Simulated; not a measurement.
Relaxed-ion elastic tensor of Al (fcc (Cu type), space group No. 225) in GPa (Voigt order), the unnamed program at the PBEsol level (PAW); density 2.77 g/cm³, 16.17 Å³ per atom.

|  | 1 | 2 | 3 | 4 | 5 | 6 |
|---|---|---|---|---|---|---|
| 1 | 119 | 64.1 | 64.1 | 0.0 | 0.0 | 0.0 |
| 2 | 64.1 | 119 | 64.1 | 0.0 | 0.0 | 0.0 |
| 3 | 64.1 | 64.1 | 119 | 0.0 | 0.0 | 0.0 |
| 4 | 0.0 | 0.0 | 0.0 | 36.7 | 0.0 | 0.0 |
| 5 | 0.0 | 0.0 | 0.0 | 0.0 | 36.7 | 0.0 |
| 6 | 0.0 | 0.0 | 0.0 | 0.0 | 0.0 | 36.7 |

Is the crystal mechanically stable?

Yes: the smallest eigenvalue of C is 36.7 GPa.

Work out the Voigt, Reuss and Hill averages.

K_V = 82.5, K_R = 82.5, K_H = 82.5; G_V = 33.1, G_R = 32.4, G_H = 32.7 GPa.

Give Young's modulus, Poisson's ratio, Pugh's ratio and the universal anisotropy index.

E = 9KG/(3K + G) = 86.8 GPa; ν = 0.32; K/G = 2.52 (ductile by the Pugh limit of 1.75); A_U = 5G_V/G_R + K_V/K_R − 6 = 0.10.

Estimate the sound speeds and the Debye temperature.

v_l = √((K + 4G/3)/ρ) = 6750 m/s, v_t = √(G/ρ) = 3440 m/s, mean 3850 m/s; Θ = (h/k)(3n/4πV)^(1/3) v_m = 454 K.

Give the Zener ratio and Young's modulus along [100], [110] and [111].

A = 2C44/(C11 − C12) = 1.33; 1/E = S11 − 2(S11 − S12 − S44/2)Γ with Γ = 0, 1/4, 1/3 gives 74.5, 89.5, 95.9 GPa.

Space group Fm-3m (fcc (Cu type)). The cell was relaxed with PBEsol under the symmetry of its start. As this level gives no gap, shear constants depend on the k-mesh and smearing (Fermi–Dirac, 0.1 eV here).

Potentials: the earlier of the program's two PAW sets. The files were generated under PBE; for other functionals the program regenerates the frozen cores, and for LDA and PBEsol the local potential too.
